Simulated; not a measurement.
## MgSnO2: balancing the decomposition

Method: DFT PBE, scalar-relativistic, plane waves, PAW. All cells share a 420 eV cutoff and Γ-centred k meshes spaced at most about 0.3 Å⁻¹ (about 0.25 or finer for metals, 2π included). No spin polarisation.

Energies over the elements count from the elements' standard structures at the same level (O₂ as a molecule), with no fitted energy shifts. The references include grey tin.

All energies are static (0 K, no zero-point motion). Weakly bound directions are ill-defined at this level, which has no dispersion term (SnO P4/nmm).

A trial structure of MgSnO2 (reached from: MgZnS2 type (P-4m2); relaxed: space group P-4m2 (No. 115), a = 3.464 Å, c = 5.299 Å) has a formation energy of -1.618 eV/atom. At its composition the lowest mixture among the elements and 15 reference phases computed alike (others may be missing) consists of these:

```csv
phase,source,ΔE_f (eV/atom)
MgO (Fm-3m),Materials Project,-2.685
SnO (P4/nmm),COD,-1.261
```

Question: Write the balanced decomposition and find its energy per atom, per formula unit and per mole of formula units.

Answer: Balancing Mg, Sn and O gives MgSnO2 → MgO + SnO. The left side holds 4 atoms, and the products take 2/4 (MgO) and 2/4 (SnO) of them. The mixture therefore lies at 2/4 × (-2.685) + 2/4 × (-1.261) = -1.973 eV/atom. The reaction energy is -1.973 − (-1.618) = -0.355 eV/atom. Times 4 atoms that is -1.420 eV per MgSnO2, and times 96.485 it is -137 kJ per mole of MgSnO2. Decomposition is downhill, so the trial structure is unstable against this mixture.
